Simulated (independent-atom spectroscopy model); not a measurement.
Angle-resolved photoemission from 23 nm Ti on Si

Model calculation of the angle-resolved photoelectron peak ratio of a uniform film on a substrate, with effective attenuation lengths from TPP-2M inelastic mean free paths (nominal band gaps) corrected for elastic scattering by the single-scattering albedo, Dirac-Hartree-Slater cross sections, magic-angle geometry in the dipole approximation. Angles are from the surface normal. Film Ti (4.33 g/cm³) on Si (2.33 g/cm³), photon energy 5414.7 eV, peaks Ti 1s (film) and Si 1s (substrate).

Attenuation lengths: 0.921 nm for the film peak in the film, 5.52 nm for the substrate peak in the film and 6.42 nm in the substrate.

The ratio is R = R∞·[1 − exp(−d/(L_f cos θ))]/exp(−d/(L_s cos θ)), with L_f and L_s the first two lengths and R∞ = 0.7389 the ratio of the bulk signals, which holds the third.

```csv
emission angle (°),film/substrate ratio
0,47.6
10,50.7
20,62.1
30,90.6
40,170
45,267
```
